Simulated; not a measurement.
An input:

Input:
```yaml
crystal:
  lattice:
    - [1.4291981443, -6.7877439698, 0.0]
    - [1.4291981443, 6.7877439698, 0.0]
    - [0.0, 0.0, 3.3834598862]
  atoms:
    - { symbol: Al, position: [0.6961170643, 0.3038829357, 0.25] }
    - { symbol: Al, position: [0.3038829357, 0.6961170643, 0.75] }
    - { symbol: B, position: [0.4696184289, 0.5303815711, 0.75] }
    - { symbol: B, position: [0.5303815711, 0.4696184289, 0.25] }
    - { symbol: Ru, position: [0.0943598039, 0.9056401961, 0.75] }
    - { symbol: Ru, position: [0.9056401961, 0.0943598039, 0.25] }
kpoints:
  mp_grid: { grid: [15, 15, 12] }
basis: { xc_grid: 2 }
hamiltonian:
  xc: pbesol
  pseudopotentials: { paw: { folder: ./paw }, kind: paw }
scf:
  occupations: { method: gaussian, width: 0.05 }
relax:
  f_tol: 0.002
  max_steps: 60
  cell: { stress_tol: 0.03 }
output: { eigenvalues: true }
```

### Question
How many symmetry operations and irreducible k-points will the run report?

### Answer
8 operations, 448 of 2700 k-points.

### Question
With a cutoff of 420 eV, how many plane waves at Γ?

### Answer
1305.

It took roughly 8 core-minutes on shared server cores.

Space group Cmcm. The start of the workflow was typed in or built on a structure type; neither database checked (COD, Materials Project) lists it. Whether it is the stable phase at ambient conditions was not checked. The cell was relaxed with PBEsol under the symmetry of its start; its stability against distortions is not shown here. The run is not spin-polarised.

Potentials: the earlier of the program's two PAW sets. The files were generated under PBE; for other functionals the program regenerates the frozen cores, and for LDA and PBEsol the local potential too.

The program is a plane-wave DFT code.
